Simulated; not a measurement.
hypothetical MoTe₂ (fluorite type, space group Fm-3m)

```
CELL_PARAMETERS angstrom
      0.00000     3.28038     3.28038
      3.28038     0.00000     3.28038
      3.28038     3.28038     0.00000
ATOMIC_POSITIONS crystal
  Mo 0.00000 0.00000 0.00000
  Te 0.25000 0.25000 0.25000
  Te 0.75000 0.75000 0.75000
```

The slice is a {100} plane (indices of the conventional cell) through the point (0.750, 0.750, 0.750) (fractional), spanned by u = [100] and v = [0 1 -1] in vectors of this cell: u (4.64 Å) and v (4.64 Å, at 90° to u). It covers one period; positions are fractions (u, v).

Method: PBEsol (plane waves to 420 eV, PAW, scalar-relativistic). k mesh 12×12×12. These are valence fields of a PAW run, semicore shells included where kept as valence: close to a nucleus they are smooth pseudo fields. MoTe2 is run without spin polarisation. MoTe2 was placed on the fluorite prototype; in this space group it isn't among the measured cells at hand, so it is a hypothetical phase, unless it forms under other conditions. MoTe2 was relaxed with its symmetry unable to fall. Spin-orbit coupling is left out, though Te is heavy.

Question: Predict the map of the electrostatic potential energy of an electron, from the cell's mean on the slice.

Answer: 
```
|xxxxxxxxxx  **%%@@@@@@@@@@%%**  xxxxxxxx|
|xxxxxxxx  ::##@@@@@@@@@@@@@@##::  xxxxxx|
|xxxxxxxx  ++%%@@@@@@%%@@@@@@%%++  xxxxxx|
|xxxx    ==##%%%%##******##%%%%##==    xx|
|    ::++######++::      ::++######++::  |
|****##%%%%##==    xxxxxx    ==##%%%%##**|
|%%@@@@@@%%++  xxxxxxxxxxxxxx  ++%%@@@@@@|
|@@@@@@@@##::  xxxxxxxxxxxxxx  ::##@@@@@@|
|@@@@@@%%**  xxxxxxxxxxxxxxxxxx  **%%@@@@|
|@@@@@@%%**  xxxxxxxxxxxxxxxxxx  **%%@@@@|
|@@@@@@%%**  xxxxxxxxxxxxxxxxxx  **%%@@@@|
|@@@@@@@@##::  xxxxxxxxxxxxxx  ::##@@@@@@|
|%%@@@@@@%%++  xxxxxxxxxxxxxx  ++%%@@@@@@|
|****##%%%%##==    xxxxxx    ==##%%%%##**|
|    ::++######++::      ::++######++::  |
|xxxx    ==##%%%%##******##%%%%##==    xx|
|xxxxxxxx  ++%%@@@@@@%%@@@@@@%%++  xxxxxx|
|xxxxxxxx  ::##@@@@@@@@@@@@@@##::  xxxxxx|
|xxxxxxxxxx  **%%@@@@@@@@@@%%**  xxxxxxxx|
|xxxxxxxxxx  **%%@@@@@@@@@@%%**  xxxxxxxx|
```
Scale: ten equal steps from -2.00 (start of ' ') to 6.41 (end of '@'), in the order ' .:-=+*#%@'. Values: electrostatic potential energy of an electron, from the cell's mean, in eV. The map has 20 points along u (two characters each, u = 0 at the left) and 20 along v (v = 0 in the bottom row). Points within 1 Å of a nucleus are blanked (x), as the pseudised field means little there. Values under -2 eV are set to -2. The zero, the cell's mean, hangs on the PAW cores.
